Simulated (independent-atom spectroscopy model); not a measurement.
**Ion backscattering of Lu₅Te₂Au₂**

Material: Lu₅Te₂Au₂, density 10.832 g/cm³ (from a DFT-relaxed cell). Calculated for a thin film: kinematic factor at the mean atomic weight, Rutherford cross section in the laboratory frame with L'Ecuyer screening, area = atoms × cross section. Energy loss, isotope splitting and nuclear resonances are left out, resolution is ideal, and atoms about as light as the ion give no peak.

Conditions: 2 MeV ⁴He ions, scattering angle 160°.

```csv
energy (keV),assignment,relative intensity,kinematic factor,cross section (b/sr)
1771,Te,21.5,0.8854,3.68
1830,Lu,100.0,0.9151,6.84
1848,Au,49.4,0.9242,8.45
```

Q: How do the shares of the listed intensity compare with the atomic fractions?

A: Lu: 58.5 % of the intensity, 55.6 % of the atoms; Au: 28.9 % of the intensity, 22.2 % of the atoms; Te: 12.6 % of the intensity, 22.2 % of the atoms. The Rutherford cross section grows roughly as Z².
